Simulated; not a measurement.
AlN:
```
AlN
1.0
    3.08862     0.00000     0.00000
   -1.54431     2.67482     0.00000
    0.00000     0.00000     4.94319
Al N
2 2
Direct
  0.66667   0.33333   0.49901
  0.33333   0.66667   0.99901
  0.66667   0.33333   0.88099
  0.33333   0.66667   0.38099
```

Tensor components refer to the Cartesian frame of this cell.

Q: Give the high-frequency dielectric tensor and the Born effective charge tensors of the independent atoms from DFPT, LDA (plane waves, PAW).

A: 
ε∞:
```
4.40  0.00  0.00
0.00  4.40  0.00
0.00  0.00  4.62
```
Z* of atom 1 (Al), rows: field, columns: displacement, in e:
```
2.52  0.00  0.00
0.00  2.52  0.00
0.00  0.00  2.69
```
Z* of atom 3 (N), rows: field, columns: displacement, in e:
```
-2.52   0.00   0.00
 0.00  -2.52   0.00
 0.00   0.00  -2.69
```

Space group P6_3mc (wurtzite). The LDA relaxation kept the symmetry of its start; phonons on a q-mesh show no instability.

Potentials: the earlier of the program's two PAW sets. The files were generated under PBE; for other functionals the program regenerates the frozen cores, and for LDA and PBEsol the local potential too.
